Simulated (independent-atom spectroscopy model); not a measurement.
# X-ray reflectivity of In₂O₃ / Si

Calculated: specular X-ray reflectivity by Parratt recursion with Névot-Croce roughness and Henke factors; no beam divergence or background; θ is the grazing angle of incidence, not 2θ. Photon energy 10000 eV; layers from the top.

```tsv
layer	density (g/cm³)	thickness (nm)	roughness of its top (nm)
In₂O₃	6.34	2.86	0.29
Si	2.33	substrate	0.72
```

| θ (°) | log₁₀ R |
| --- | --- |
| 0.1 | -0.02 |
| 0.15 | -0.04 |
| 0.2 | -0.52 |
| 0.25 | -0.90 |
| 0.3 | -1.14 |
| 0.35 | -1.35 |
| 0.4 | -1.53 |
| 0.45 | -1.69 |
| 0.5 | -1.85 |
| 0.55 | -2.01 |
| 0.6 | -2.17 |
| 0.65 | -2.33 |
| 0.7 | -2.48 |
| 0.75 | -2.65 |
| 0.8 | -2.81 |
| 0.85 | -2.98 |
| 0.9 | -3.16 |
| 0.95 | -3.33 |
| 1 | -3.51 |
| 1.05 | -3.68 |
| 1.1 | -3.83 |
| 1.15 | -3.98 |
| 1.2 | -4.09 |
| 1.25 | -4.18 |
| 1.3 | -4.25 |
| 1.35 | -4.30 |
| 1.4 | -4.34 |
| 1.45 | -4.38 |
| 1.5 | -4.42 |
| 1.55 | -4.47 |
| 1.6 | -4.52 |
| 1.65 | -4.57 |
| 1.7 | -4.63 |
| 1.75 | -4.70 |
| 1.8 | -4.77 |
| 1.85 | -4.84 |
| 1.9 | -4.91 |
| 1.95 | -4.98 |
| 2 | -5.06 |
| 2.05 | -5.13 |
| 2.1 | -5.21 |
| 2.15 | -5.28 |
| 2.2 | -5.35 |
| 2.25 | -5.42 |
| 2.3 | -5.49 |
| 2.35 | -5.55 |
| 2.4 | -5.62 |
| 2.45 | -5.68 |
| 2.5 | -5.74 |
| 2.55 | -5.80 |
| 2.6 | -5.87 |
| 2.65 | -5.93 |
| 2.7 | -5.99 |
| 2.75 | -6.05 |
| 2.8 | -6.11 |
| 2.85 | -6.18 |
| 2.9 | -6.24 |
| 2.95 | -6.30 |
| 3 | -6.37 |
| 3.05 | -6.43 |

The reflectivity stays below one half from 0.2° on. Away from its ends the grid shows no minima deeper than 0.02 in log₁₀ R, and log₁₀ R is -6.4 at 3.05°.
